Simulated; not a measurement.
With DFT-PBE with PAW potentials, HfSiO₄ in the tetragonal phase (I4_1/amd; Hf on 4a, Si on 4b, O on 16h) relaxes to a = 6.645 Å, c = 6.014 Å. Si has 4 nearest neighbours from 1.64 Å (tetrahedral). Its formation energy from the elements is -3.12 eV/atom, with no fitted shifts.

The Kohn–Sham gap is 5.31 eV (indirect).

The PBE relaxation kept the symmetry of its start. The run is not spin-polarised. The references are the lowest solids computed at this level, not always the standard phases (solids in place of the gases). Scalar-relativistic: spin–orbit coupling is off unless named, which matters more the heavier the elements.

Potentials: the later of the program's two PAW sets.
